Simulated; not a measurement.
TlSbTe$_{2}$:
```
CELL_PARAMETERS angstrom
      2.24976     1.29890     7.93859
     -2.24976     1.29890     7.93859
      0.00000    -2.59780     7.93859
ATOMIC_POSITIONS crystal
  Te 0.23888 0.23888 0.23888
  Te 0.76112 0.76112 0.76112
  Sb 0.50000 0.50000 0.50000
  Tl 0.00000 0.00000 0.00000
```

This is the PBE-relaxed structure.

Task: All from PBE in a plane-wave PAW code, unless another level is named. Give the electron effective mass.

Result: 0.073, 0.092, 0.092 mₑ (principal values).

Task: Give the formation energy from the elements (no fitted shifts).

Result: -231 meV/atom.

Task: And the hole effective mass?

Result: 0.078, 0.13, 0.13 mₑ (principal values).

Task: Predict the weight of the valence-edge state by species (Voronoi cells).

Result: Te 66 %, Sb 18 %, Tl 16 %.

Task: Next, the valence-band maximum?

Result: at Γ.

Space group R-3m. The workflow started from an entry of the Crystallography Open Database (COD). Whether it is the stable phase at ambient conditions was not checked. The cell was relaxed with PBE under the symmetry of its start; its stability against distortions is not shown here. The references are the lowest solids computed at this level, not always the standard phases. Spin–orbit coupling is left out wherever it is not named.

Potentials: the later of the program's two PAW sets.

Edges and masses are those of Kohn–Sham bands, whose gap is no quasiparticle gap.
